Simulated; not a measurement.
Ti2COSe:
```yaml
crystal:
  lattice:
    - [3.12318, 0.00000, 0.00000]
    - [-1.56159, 2.70475, 0.00000]
    - [0.00000, 0.00000, 37.00000]
  atoms:
    - { symbol: O, position: [0.00000, 0.00000, 0.43039] }
    - { symbol: Ti, position: [0.33333, 0.66667, 0.45382] }
    - { symbol: C, position: [0.66667, 0.33333, 0.48986] }
    - { symbol: Ti, position: [0.00000, 0.00000, 0.52074] }
    - { symbol: Se, position: [0.33333, 0.66667, 0.56961] }
```
Free-standing layer in the xy plane with vacuum along z and no interaction between images.

Relaxed with PBE.

**Question.** All from the unnamed program at the PBE level (PAW), unless another level is named. Give the electronic character.

**Answer.** metallic.

**Question.** Next, the gap with spin–orbit coupling?

**Answer.** none.

**Question.** Next, the work function?

**Answer.** 5.04 from the upper, 5.39 eV from the lower vacuum level.

Space group P3m1 (Janus MXene-type). The layer was typed in or built on a layer type; whether it exists free-standing was not checked. The cell was relaxed with PBE under the symmetry of its start; its stability against distortions is not shown here. The run is not spin-polarised. Without spin polarisation and U, an open-shell compound can come out a false metal. Scalar-relativistic: spin–orbit coupling is off unless named, which matters more the heavier the elements.

Potentials: the later of the program's two PAW sets.
